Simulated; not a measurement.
NaF (rock salt, Fm-3m) at seven volumes, plane-wave PAW LDA, scaled uniformly. One row is withheld.

| V (Å³/atom) | P (GPa) | gap on the k-mesh (eV) |
|---|---|---|
| 10.387 | 7.16 | 7.05 |
| 10.730 | 4.34 | 6.84 |
| 11.072 | 1.97 | 6.64 |
| 11.415 | -0.03 | 6.46 |
| 11.757 | -1.71 | 6.28 |
| 12.100 | ? | ? |
| 12.442 | -4.33 | 5.98 |

Task: Fit the shown pressures and predict the withheld one.

Result: P = (3/2)B₀(x^(7/2) − x^(5/2))[1 + (3/4)(B′ − 4)(x − 1)] with x = (V₀/V)^(2/3). Least squares on the six rows gives V₀ = 11.410 Å³/atom, B₀ = 61.2 GPa, B′ = 4.68. At V = 12.100, x = 0.9616 and P = -3.13 GPa. The run itself gave -3.13 GPa.

Task: Do the same for the gap.

Result: A parabola in y = ln(V/V₀) gives E_g = 6.46 + (-5.9)y + (4)y² eV; at y = 0.0587 that is 6.13 eV. The run gave 6.12 eV.

The LDA relaxation kept the symmetry of its start; phonons on a q-mesh show no instability.

Potentials: the later of the program's two PAW sets.
